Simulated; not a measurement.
**LuAg4 from LDA upwards**

The starting cell, a database entry at a slightly rescaled volume:

```
Ag Lu
1.0
     0.00000    0.00000    4.20083
     3.36907   -3.36907    2.10042
     3.36907    3.36907   -2.10042
Ag Lu
4 1
Direct
  0.40000 0.80000 0.60000
  0.20000 0.40000 0.80000
  0.60000 0.20000 0.40000
  0.80000 0.60000 0.20000
  0.00000 0.00000 0.00000
```

Atoms and cell were relaxed at zero pressure with plane-wave PAW DFT (one set of PAW datasets, made under PBE, for all functionals; 420 eV, r2SCAN 500 eV; 6×6×6 Γ-centred mesh, fermi-dirac occupations of width 0.100 eV; no spin polarisation, no spin-orbit coupling, no dispersion correction), keeping the symmetry (I4/m, No. 87).

Task: Which functional gives the smallest cell, and how wide is the spread?

Result: The relaxed conventional cells:

```csv
functional,a (Å),c (Å),volume (Å³/atom),formation energy (eV/atom)
LDA,6.571,4.015,17.34,-0.249
PBEsol,6.667,4.058,18.04,-0.231
PBE,6.827,4.126,19.23,-0.215
r2SCAN,6.753,4.084,18.62,-0.199
```

LDA gives the smallest volume and PBE the largest, 10.9 % more, the usual order, since LDA overbinds and PBE's gradient terms loosen the lattice. PBEsol lies 4.1 % and r2SCAN 7.4 % over LDA. The formation energies span 0.05 eV an atom, lowest under LDA.

Caveats: each relaxation keeps the start's symmetry, so a distorted cell may lie lower; computed cells are at 0 K with fixed nuclei; formation energies are at zero smearing against the elements' usual phases under the same functional, gases as free molecules, uncorrected.

Run times: 5 timed runs behind this (inputs of 5 atoms) took 55 s to 1.9 min of wall time each (median 60 s), on 2 threads of Intel Xeon Platinum 8259CL (Skylake/Cascade Lake). Launch command: `dft run input.yaml --threads 2 --pin off --max-ram 5632MiB --backend cpu --events-out ev --progress --plain --runs-dir out`. The hosts were shared with other jobs. The program was a development build.
